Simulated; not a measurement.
Stress against strain in Si

```xyz
2
Lattice="0.0000 2.7155 2.7155 2.7155 0.0000 2.7155 2.7155 2.7155 0.0000" Properties=species:S:1:pos:R:3 pbc="T T T"
Si    2.7155    2.7155    2.7155
Si    4.0732    4.0732    4.0732
```

Atom numbers follow the list: Si1, Si2.

Structure: COD 9011998, as refined from experiment and not relaxed.

Level of theory: DFT, LDA, all-electron LAPW, scalar-relativistic.

Settings: a Γ-centred 11×11×11 k mesh, Fermi–Dirac smearing of 0.08 eV, basis error target 0.25 meV/atom, no spin polarisation.

The strain is applied along the Cartesian axes of the cell as listed (the other components stay zero). Fractional coordinates are held (clamped ions).

σ is the change of stress from the unstrained cell, whose pressure is -1.55 GPa (positive in compression); in σ tension is positive, so slopes are stress–strain coefficients at that pressure.

Only quantities that a quadratic follows smoothly over the whole series are listed; rougher ones are left out.

```csv
εzz,σzz (GPa),σxx (GPa)
-0.0300,-4.68,-1.97
-0.0100,-1.55,-0.60
0.0000,0.00,0.00
0.0100,1.52,0.55
0.0200,3.01,1.06
0.0300,4.48,1.52
```

Q: Fit the series and read off the stiffness at zero strain.

A: Least-squares fits y = p0 + p1 x + p2 x² to the rows give σzz (GPa): p1 = 153, p2 = -110; σxx (GPa): p1 = 58.1, p2 = -250. So C11 = 153 GPa and C12 = 58 GPa, which gives B = (C11 + 2 C12)/3 = 90 GPa.

Q: One run, at εzz = -0.0200, is withheld. Predict its row.

A: The fits give -3.10, -1.26; the run gave -3.11, -1.26.

Cost: 7 timed runs behind this (inputs of 2 atoms) took 7.9 to 12 s of wall time each (median 11 s), on one thread of Intel Xeon 6975P-C (Granite Rapids) or Intel Xeon Platinum 8488C (Sapphire Rapids). Launch command: `dft run input.yaml --threads 1 --pin off --max-ram 3072MiB --backend cpu --events-out ev --progress --plain --runs-dir out`. The hosts were shared with other jobs. The program was a development build.
